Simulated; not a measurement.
# How far is this CdIn2O2 from the hull?

Level of theory: DFT PBE, scalar-relativistic, plane waves, PAW. All cells share a 420 eV cutoff and Γ-centred k meshes spaced about 0.3 Å⁻¹ or finer (0.25 for metals, 2π included). No spin polarisation.

Energies over the elements count from the elements' standard structures at the same level (O₂ as a molecule), with no fitted energy shifts.

Temperature and zero-point effects are left out.

The competitors are the elements and 10 reference phases of this chemical system (from databases or known types, among them Cd3In, CdIn, CdIn2O4, CdIn3, CdO, CdO2, In2O, In2O3), relaxed at the same level; other known phases may be missing.

The candidate was reached from: Er2SO2 type (P-3m1).

```cif
data_structure
_symmetry_space_group_name_H-M 'P-3m1'
_symmetry_Int_Tables_number 164
_cell_length_a 3.6423
_cell_length_b 3.6423
_cell_length_c 7.8413
_cell_angle_alpha 90.000
_cell_angle_beta 90.000
_cell_angle_gamma 120.000
_cell_volume 90.09
loop_
_atom_site_label
_atom_site_type_symbol
_atom_site_symmetry_multiplicity
_atom_site_Wyckoff_symbol
_atom_site_fract_x
_atom_site_fract_y
_atom_site_fract_z
_atom_site_occupancy
Cd1 Cd 1 a 0.00000 0.00000 0.00000 1
In1 In 2 d 0.66667 0.33333 0.68901 1
O1 O 2 d 0.66667 0.33333 0.38851 1
```

**Question.** Where does it stand against these competitors?

**Answer.** Not stable. Its formation energy is -0.864 eV/atom. The lowest competing mixture at this composition is this:

```csv
phase,space group,source,share of atoms,ΔE_f (eV/atom)
Cd,-,element,0.2000,-0.0060
In,-,element,0.1333,-0.0017
In2O3,Ia-3 (No. 206),Materials Project,0.6667,-1.556
```

The lowest database cells of Cd (-0.0060) and In (-0.0017) lie slightly below the reference, hence the non-zero entries.

The mixture lies at -1.039 eV/atom, and the candidate lies 175 meV/atom above it. The candidate matches no cell in the subsets of the Crystallography Open Database and the Materials Project at hand. It is metastable at best. Phonons aren't part of this comparison.
